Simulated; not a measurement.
A run. Input:

Input:
```yaml
crystal:
  lattice:
    - [0.0, 2.6799689323, 2.6799689323]
    - [2.6799689323, 0.0, 2.6799689323]
    - [2.6799689323, 2.6799689323, 0.0]
  atoms:
    - { symbol: Co, position: [0.0, 0.0, 0.0] }
    - { symbol: Si, position: [0.75, 0.75, 0.75] }
    - { symbol: Si, position: [0.25, 0.25, 0.25] }
kpoints:
  mp_grid: { grid: [13, 13, 13] }
basis: { xc_grid: 2 }
hamiltonian:
  xc: pbe
  pseudopotentials: { paw: { folder: ./paw }, kind: paw }
scf:
  occupations: { method: gaussian, width: 0.05 }
relax:
  f_tol: 0.01
  max_steps: 60
  cell: { stress_tol: 0.015 }
output: { eigenvalues: true }
```

Output (shortened):

```
Pseudopotential: Co, paw, valence charge 17
Pseudopotential: Si, paw, valence charge 4
Functional definition: PBE
Crystal: 3 atoms, lattice volume = 38.496 Å³
Basis set: ecut = 420 eV, 749 PW (Γ), exchange–correlation on 54×54×54 points (8 copies of the dense FFT grid, shifted against one another)
Bands: 17, of which v1, the nominal top of the filled ones, is band 13 counted from 1 (12 counted from 0)
Symmetry: 48 space group operations
Space group: Fm-3m (ITA 225), of the structure as read, at distance tolerance 3.4e-5 Å
k-points: 84 of 2197
SCF iter   1: F=—  HF=-6400.482548 eV  |F-HF|=—  |Δ(HF+E_count)|=         —  Δρ=1.50e-1  dr2=9.30e0  ethr=3.10e-3  ⟨swp⟩=5.8  Hψ=7480  notcnv=0
preconditioner: auto → Kerker (q_TF=auto, 2.539 Å⁻¹)
SCF iter   2: F=—  HF=-6399.643675 eV  |F-HF|=—  |Δ(HF+E_count)|=   8.39e-1  Δρ=5.83e-2  dr2=2.04e0  ethr=3.10e-3  ⟨swp⟩=2.2  Hψ=2791  notcnv=0  defer=43
SCF iter   3: F=—  HF=-6399.207290 eV  |F-HF|=—  |Δ(HF+E_count)|=   4.36e-1  Δρ=2.14e-2  dr2=2.70e-1  ethr=3.10e-3  ⟨swp⟩=2.6  Hψ=2472  notcnv=0  defer=42
SCF iter   4: F=—  HF=-6399.174402 eV  |F-HF|=—  |Δ(HF+E_count)|=   3.29e-2  Δρ=1.00e-2  dr2=2.87e-2  ethr=1.08e-3  ⟨swp⟩=2.0  Hψ=2363  notcnv=0  defer=44
SCF iter   5: F=—  HF=-6399.175045 eV  |F-HF|=—  |Δ(HF+E_count)|=   6.42e-4  Δρ=3.56e-3  dr2=6.14e-3  ethr=1.15e-4  ⟨swp⟩=2.0  Hψ=1659  notcnv=0  defer=44
SCF iter   6: F=—  HF=-6399.174692 eV  |F-HF|=—  |Δ(HF+E_count)|=   3.53e-4  Δρ=7.81e-4  dr2=4.28e-4  ethr=2.45e-5  ⟨swp⟩=1.1  Hψ=1439  notcnv=0  defer=44
SCF iter   7: F=—  HF=-6399.174858 eV  |F-HF|=—  |Δ(HF+E_count)|=   1.66e-4  Δρ=1.83e-4  dr2=2.02e-5  ethr=1.71e-6  ⟨swp⟩=2.3  Hψ=1876  notcnv=0  defer=44
SCF iter   8: F=—  HF=-6399.174844 eV  |F-HF|=—  |Δ(HF+E_count)|=   1.43e-5  Δρ=2.10e-5  dr2=2.60e-7  ethr=8.09e-8  ⟨swp⟩=2.1  Hψ=1884  notcnv=0  defer=44
SCF iter   9: F=-6399.174844 eV  HF=-6399.174844 eV  |F-HF|=1.94e-9  |Δ(HF+E_count)|=   2.88e-7  Δρ=3.72e-6  dr2=3.92e-9  ethr=4.00e-10  ⟨swp⟩=7.3  Hψ=6846  notcnv=0
SCF 1 converged in 9 iterations: F = -6399.174844 eV  dr2 = 3.92e-9
relax step   1: F+E_penalty+E_count = -6399.17484401 eV  Δ(F+E_penalty+E_count) = +0.000e0 eV  max|allowed force component| = 3.084e-17 eV/Å  Δτ_max = 0.0000 Å  P = +0.038 GPa  Ω = 38.496 Å³  (9 SCF iters, dr2 threshold 1.00e-7 eV, accepted)
Crystal: 3 atoms, lattice volume = 38.501 Å³
iter 1 solved again at ethr=1.92e-10 eV; its pass at ethr=3.10e-3 eV (dr2=4.79e-8 eV) is discarded
SCF iter   1: F=—  HF=-6399.174870 eV  |F-HF|=—  |Δ(HF+E_count)|=         —  Δρ=9.17e-6  dr2=4.32e-8  ethr=1.92e-10  ⟨swp⟩=2.0  Hψ=8114  notcnv=0
preconditioner: auto → Kerker (q_TF=auto, 2.539 Å⁻¹)
SCF iter   2: F=—  HF=-6399.174843 eV  |F-HF|=—  |Δ(HF+E_count)|=   2.63e-5  Δρ=6.76e-6  dr2=2.59e-8  ethr=1.73e-10  ⟨swp⟩=1.7  Hψ=1867  notcnv=0
iter 3 did not close the SCF: its close was put off for the readings that it lacked (scf_convergence_deferred on its scf_iter line)
SCF iter   3: F=-6399.174843 eV  HF=-6399.174843 eV  |F-HF|=4.00e-10  |Δ(HF+E_count)|=   5.33e-9  Δρ=1.51e-6  dr2=7.10e-10  ethr=1.04e-10  ⟨swp⟩=2.0  Hψ=2058  notcnv=0
iter 4 did not close the SCF: its close was put off for the readings that it lacked (scf_convergence_deferred on its scf_iter line)
SCF iter   4: F=-6399.174843 eV  HF=-6399.174843 eV  |F-HF|=9.46e-11  |Δ(HF+E_count)|=  4.09e-10  Δρ=7.76e-7  dr2=2.76e-10  ethr=2.84e-12  ⟨swp⟩=2.1  Hψ=2184  notcnv=0
iter 5 did not close the SCF: its close was put off for the readings that it lacked (scf_convergence_deferred on its scf_iter line)
SCF iter   5: F=-6399.174843 eV  HF=-6399.174843 eV  |F-HF|=2.73e-12  |Δ(HF+E_count)|=  1.28e-10  Δρ=1.82e-7  dr2=1.73e-11  ethr=1.10e-12  ⟨swp⟩=2.0  Hψ=1744  notcnv=0
SCF iter   6: F=-6399.174843 eV  HF=-6399.174843 eV  |F-HF|=3.64e-12  |Δ(HF+E_count)|=  1.09e-11  Δρ=1.70e-7  dr2=8.72e-12  ethr=1.00e-12  ⟨swp⟩=2.0  Hψ=3695  notcnv=0
SCF 2 converged in 6 iterations: F = -6399.174843 eV  dr2 = 8.72e-12
relax step   2: F+E_penalty+E_count = -6399.17484326 eV  Δ(F+E_penalty+E_count) = +7.517e-7 eV  max|allowed force component| = 1.133e-16 eV/Å  Δτ_max = 0.0000 Å  P = +0.016 GPa  Ω = 38.501 Å³  energy of the carried Pulay correction = -1.527e-6 eV  (6 SCF …
Crystal: 3 atoms, lattice volume = 38.504 Å³
iter 1 solved again at ethr=1.35e-10 eV; its pass at ethr=3.10e-3 eV (dr2=3.36e-8 eV) is discarded
SCF iter   1: F=—  HF=-6399.174869 eV  |F-HF|=—  |Δ(HF+E_count)|=         —  Δρ=7.64e-6  dr2=3.02e-8  ethr=1.35e-10  ⟨swp⟩=2.0  Hψ=8106  notcnv=0
preconditioner: auto → Kerker (q_TF=auto, 2.539 Å⁻¹)
SCF iter   2: F=—  HF=-6399.174842 eV  |F-HF|=—  |Δ(HF+E_count)|=   2.63e-5  Δρ=5.29e-6  dr2=1.65e-8  ethr=1.21e-10  ⟨swp⟩=2.0  Hψ=1637  notcnv=0
iter 3 did not close the SCF: its close was put off for the readings that it lacked (scf_convergence_deferred on its scf_iter line)
SCF iter   3: F=-6399.174842 eV  HF=-6399.174842 eV  |F-HF|=2.72e-10  |Δ(HF+E_count)|=   2.76e-9  Δρ=1.03e-6  dr2=4.32e-10  ethr=6.60e-11  ⟨swp⟩=1.9  Hψ=1987  notcnv=0
iter 4 did not close the SCF: its close was put off for the readings that it lacked (scf_convergence_deferred on its scf_iter line)
SCF iter   4: F=-6399.174842 eV  HF=-6399.174842 eV  |F-HF|=3.82e-11  |Δ(HF+E_count)|=  2.39e-10  Δρ=8.01e-7  dr2=2.64e-10  ethr=1.73e-12  ⟨swp⟩=1.7  Hψ=2084  notcnv=0
iter 5 did not close the SCF: its close was put off for the readings that it lacked (scf_convergence_deferred on its scf_iter line)
SCF iter   5: F=-6399.174842 eV  HF=-6399.174842 eV  |F-HF|=3.82e-11  |Δ(HF+E_count)|=  9.28e-11  Δρ=4.77e-7  dr2=7.15e-11  ethr=1.06e-12  ⟨swp⟩=2.3  Hψ=1933  notcnv=0
SCF iter   6: F=-6399.174842 eV  HF=-6399.174842 eV  |F-HF|=2.73e-12  |Δ(HF+E_count)|=  1.82e-12  Δρ=7.57e-8  dr2=2.72e-12  ethr=1.00e-12  ⟨swp⟩=2.4  Hψ=3966  notcnv=0
SCF 3 converged in 6 iterations: F = -6399.174842 eV  dr2 = 2.72e-12
relax step   3: F+E_penalty+E_count = -6399.17484233 eV  Δ(F+E_penalty+E_count) = +9.252e-7 eV  max|allowed force component| = 1.395e-16 eV/Å  Δτ_max = 0.0000 Å  P = +0.000 GPa  Ω = 38.504 Å³  energy of the carried Pulay correction = -2.616e-6 eV  (6 SCF …
Crystal: 3 atoms, lattice volume = 38.504 Å³
iter 1 solved again at ethr=8.57e-7 eV; its pass at ethr=3.10e-3 eV (dr2=2.14e-4 eV) is discarded
SCF iter   1: F=—  HF=-6399.174869 eV  |F-HF|=—  |Δ(HF+E_count)|=         —  Δρ=2.01e-6  dr2=9.74e-10  ethr=8.57e-7  ⟨swp⟩=3.1  Hψ=11088  notcnv=0
preconditioner: auto → Kerker (q_TF=auto, 2.539 Å⁻¹)
SCF iter   2: F=—  HF=-6399.174842 eV  |F-HF|=—  |Δ(HF+E_count)|=   2.67e-5  Δρ=1.24e-6  dr2=3.38e-10  ethr=3.90e-12  ⟨swp⟩=3.6  Hψ=3516  notcnv=0
SCF iter   3: F=—  HF=-6399.174842 eV  |F-HF|=—  |Δ(HF+E_count)|=  1.46e-11  Δρ=7.28e-7  dr2=1.18e-10  ethr=1.35e-12  ⟨swp⟩=1.0  Hψ=1428  notcnv=0
SCF iter   4: F=—  HF=-6399.174842 eV  |F-HF|=—  |Δ(HF+E_count)|=  5.46e-12  Δρ=3.08e-7  dr2=2.21e-11  ethr=1.00e-12  ⟨swp⟩=1.0  Hψ=1428  notcnv=0
iter 5 did not close the SCF: its close was put off for the readings that it lacked (scf_convergence_deferred on its scf_iter line)
SCF iter   5: F=-6399.174842 eV  HF=-6399.174842 eV  |F-HF|=0.00e0  |Δ(HF+E_count)|=    0.00e0  Δρ=9.72e-8  dr2=2.51e-12  ethr=1.00e-12  ⟨swp⟩=1.0  Hψ=1428  notcnv=0
iter 6 did not close the SCF: its close was put off for the readings that it lacked (scf_convergence_deferred on its scf_iter line)
SCF iter   6: F=-6399.174842 eV  HF=-6399.174842 eV  |F-HF|=0.00e0  |Δ(HF+E_count)|=    0.00e0  Δρ=5.32e-8  dr2=7.70e-13  ethr=1.00e-12  ⟨swp⟩=1.0  Hψ=1428  notcnv=0
iter 7 did not close the SCF: its close was put off for the readings that it lacked (scf_convergence_deferred on its scf_iter line)
SCF iter   7: F=-6399.174842 eV  HF=-6399.174842 eV  |F-HF|=9.09e-13  |Δ(HF+E_count)|=  9.09e-13  Δρ=2.35e-8  dr2=1.46e-13  ethr=1.00e-12  ⟨swp⟩=1.0  Hψ=1428  notcnv=0
iter 8 did not close the SCF: its close was put off for the readings that it lacked (scf_convergence_deferred on its scf_iter line)
SCF iter   8: F=-6399.174842 eV  HF=-6399.174842 eV  |F-HF|=9.09e-13  |Δ(HF+E_count)|=  9.09e-13  Δρ=2.76e-8  dr2=1.94e-13  ethr=1.00e-12  ⟨swp⟩=1.0  Hψ=1428  notcnv=0
SCF iter   9: F=-6399.174842 eV  HF=-6399.174842 eV  |F-HF|=9.09e-13  |Δ(HF+E_count)|=  9.09e-13  Δρ=3.03e-9  dr2=3.33e-15  ethr=1.00e-12  ⟨swp⟩=3.0  Hψ=4653  notcnv=0
SCF 4 converged in 9 iterations: F = -6399.174842 eV  dr2 = 3.33e-15
relax step   4: F+E_penalty+E_count = -6399.17484233 eV  Δ(F+E_penalty+E_count) = -9.095e-13 eV  max|allowed force component| = 1.149e-16 eV/Å  Δτ_max = 0.0000 Å  P = +0.000 GPa  Ω = 38.504 Å³  stress off target by 2.56e-4 GPa  SCF on the basis re-selected at …
basis re-selected at this cell: Δ(F+E_penalty+E_count) = -9.095e-13 eV, ΔP = +0.000 GPa vs the last step
the relaxation is at rest under the 48 symmetry operations that the run kept from its start: a minimum is not shown …
SCF converged after 9 iterations
Stability not checked: this state was not tested for a lower state beside it, because too few of the mixer's solves of this state at the end of the SCF gave a …
Free energy (F): -6399.174842 eV
Harris-Foulkes:  -6399.174842 eV  (|F-HF|=9.09e-13)
Internal energy: -6399.173142 eV  (E = F + TS)
E sigma→0 (E₀):  -6399.173992 eV
Entropy (-TS):   -0.001700 eV (-0.567 meV/atom)
Fermi energy:    12.822446 eV
--- Per-component energies (eV) ---
  E_band       = -285.164686
  E_kinetic    = 383.835984
  E_local      = -3912.905198  (includes V_loc(G=0)·N_el)
  E_nonlocal   = 478.818159
  E_hartree    = 1773.949399
  E_xc         = -209.205633
  E_vxc        = -219.909779  (∫ρ·V_xc dr)
  E_paw        = -2597.043290  (= ΣΔE_a)
  E_vpaw       = -562.902694  (= ΣTr[D̂ρ^β])
  E_aug_tail   = 0.000041  (compensation charges beyond the density's cutoff)
  E_ewald      = -2316.622603
  E_smearing   = -0.001700  (= −TS)
  E_closure    =  0.000000  (closes the sum)
  Σ components = -6399.174842   (vs F -6399.174842, Δ=0.00e0)
  [band-id]    e_kinetic+e_local+e_nonlocal+2·e_hartree+e_vxc+e_vpaw+e_augmentation_tail = -285.164690   (vs E_band -285.164686, Δ=-4.45e-6)
--- Forces (eV/Å), atoms counted from 1 ---
  atom   1  Co     0.00000000     0.00000000     0.00000000
  atom   2  Si     0.00000000     0.00000000     0.00000000
  atom   3  Si     0.00000000     0.00000000     0.00000000
  max |Σ_I F_I| component: 3.70e-17 eV/Å
--- Stress (GPa, compression-positive) ---
        0.000256       0.000000       0.000000
        0.000000       0.000256       0.000000
        0.000000       0.000000       0.000256
  P = ⅓ Tr σ = 0.0003 GPa (0.003 kbar)
--- Band table (eV; the first three rows and the last of 84) ---
  k-point 0: bands = ["-81.9059", "-45.2249", "-45.2249", "-45.2249", "-0.2844", "8.7612", "8.7612", "8.7612", "10.9422", "10.9422", "13.5631", "16.2589", "16.2589", "16.2589", "16.2688", "16.2688", "16.2688"]
  k-point 1: bands = ["-81.9059", "-45.2250", "-45.2249", "-45.2249", "-0.1947", "8.5343", "8.7935", "8.7935", "10.9146", "10.9146", "13.6509", "14.9319", "15.5706", "15.5706", "16.9788", "16.9788", "17.6689"]
  k-point 2: bands = ["-81.9059", "-45.2254", "-45.2250", "-45.2250", "0.0732", "7.9247", "8.8835", "8.8835", "10.8506", "10.8506", "13.1764", "14.5482", "14.8943", "14.8943", "17.2148", "17.2148", "17.9220"]
  k-point 83: bands = ["-81.9058", "-45.2268", "-45.2266", "-45.2259", "4.3994", "4.8856", "6.8458", "7.0382", "10.4202", "10.5931", "10.9527", "11.4206", "12.1666", "16.1596", "16.6792", "18.5426", "19.7860"]
--- Relaxed structure (3 steps of the walk, 3 accepted, 1 SCFs on fresh bases) ---
  F+E_penalty+E_count = -6399.17484233 eV   max|allowed force component| = 1.149e-16 eV/Å   (the final SCF, on the basis selected at the relaxed cell)
  cell:  # Å, volume = 38.5043 Å³
    - [0.0, 2.6801545796498067, 2.6801545796498067]
    - [2.6801545796498067, 0.0, 2.6801545796498067]
    - [2.6801545796498067, 2.6801545796498067, 0.0]
  atoms:
    - { symbol: Co, position: [0.0, 0.0, 0.0] }
    - { symbol: Si, position: [0.75, 0.75, 0.75] }
    - { symbol: Si, position: [0.25, 0.25, 0.25] }
```

Cost: around 14 core-seconds (rough) on shared cores.

The cell was relaxed with PBE under the symmetry of its start. The run is not spin-polarised.

Potentials: the earlier of the program's two PAW sets.

The program is a plane-wave DFT code.
